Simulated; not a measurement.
An input:

Input:
```yaml
crystal:
  lattice:
    - [0.0, 2.5505996845, 2.5505996845]
    - [2.5505996845, 0.0, 2.5505996845]
    - [2.5505996845, 2.5505996845, 0.0]
  atoms:
    - { symbol: Ru, position: [0.0, 0.0, 0.0] }
    - { symbol: Mo, position: [0.5, 0.5, 0.5] }
kpoints:
  mp_grid: { grid: [14, 14, 14] }
basis: { xc_grid: 2 }
hamiltonian:
  xc: pbe
  pseudopotentials: { paw: { folder: ./paw }, kind: paw }
scf:
  occupations: { method: gaussian, width: 0.1 }
relax:
  f_tol: 0.01
  max_steps: 60
  cell: { stress_tol: 0.015 }
output: { eigenvalues: true }
```

Q: How many symmetry operations and irreducible k-points will the run report?

A: 48 operations, 104 of 2744 k-points.

Q: With a cutoff of 420 eV, how many plane waves at Γ?

A: 645.

It took around 7 core-seconds (rough) on shared server cores.

Space group Fm-3m (rock salt). The start of the workflow was typed in or built on a structure type; neither database checked (COD, Materials Project) lists it. Its standing as an ambient phase is unchecked. The cell was relaxed with PBE under the symmetry of its start; its stability against distortions is not shown here. The run is not spin-polarised. Its formation energy is positive at this level, so the cell may be metastable or incomplete.

Potentials: the earlier of the program's two PAW sets.

The program is a plane-wave DFT code.
